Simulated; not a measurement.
Total density of states per atom from DFT-r²SCAN with PAW potentials, in 0.25 eV bins, energy from the Fermi level:

(E (eV), states/eV/atom): (-6.70, 0.00); (-6.45, 0.01); (-6.20, 0.03); (-5.95, 0.05); (-5.70, 8.89); (-5.45, 5.23); (-5.20, 0.12); (-4.95, 0.16); (-4.70, 0.42); (-4.45, 1.60); (-4.20, 2.99); (-3.95, 3.42); (-3.70, 2.39); (-3.45, 1.96); (-3.20, 2.17); (-2.95, 2.78); (-2.70, 2.38); (-2.45, 0.98); (-2.20, 0.47); (-1.95, 0.60); (-1.70, 0.67); (-1.45, 0.40); (-1.20, 0.40); (-0.95, 0.23); (-0.70, 0.43); (-0.45, 0.47); (-0.20, 0.54); (0.05, 0.68); (0.30, 0.75); (0.55, 0.72); (0.80, 1.07); (1.05, 1.15); (1.30, 1.79); (1.55, 10.5); (1.80, 2.96); (2.05, 1.37); (2.30, 0.84); (2.55, 0.78); (2.80, 0.83); (3.05, 0.72); (3.30, 0.62)

Task: Which compound is it?
(A) EuGe2Ru2, I4/mmm (Eu on 2a, Ge on 4e, Ru on 4d)
(B) GaAs, P4_2/mmc (Ga on 2c, As on 2e)
(C) MgS, rock salt
(D) GdPd, Cmcm (Gd on 4c, Pd on 4c)

Result: D, GdPd, Cmcm (Gd on 4c, Pd on 4c). Within 0.5 eV of the Fermi level: Gd 5d 66 %, Gd 6s 10 %, Pd 4d 8 %, outside the projected shells 12 %. Projections are on Löwdin-orthogonalised atomic valence shells; empty p or d shells of many metals are not among them.

The workflow started from a Materials Project entry (that database holds measured and hypothetical structures alike); the Crystallography Open Database files this formula in space group No. 63, but the cells were not matched. Its standing as an ambient phase is unchecked. The r²SCAN relaxation kept the symmetry of its start; whether a distortion lowers the energy is not shown. Spin order of the final state: ferromagnetic, chosen from 2 collinear starts compared on coarse meshes (ties went to the first, and starts can fall back to one state), not a proven ground state. Caveat: open 4f shells can settle in a state that is not the lowest. Other orbital occupations within this spin state were not tried. No Hubbard U is applied. Scalar-relativistic: spin–orbit coupling is off unless named, which matters more the heavier the elements.

Potentials: the later of the program's two PAW sets.
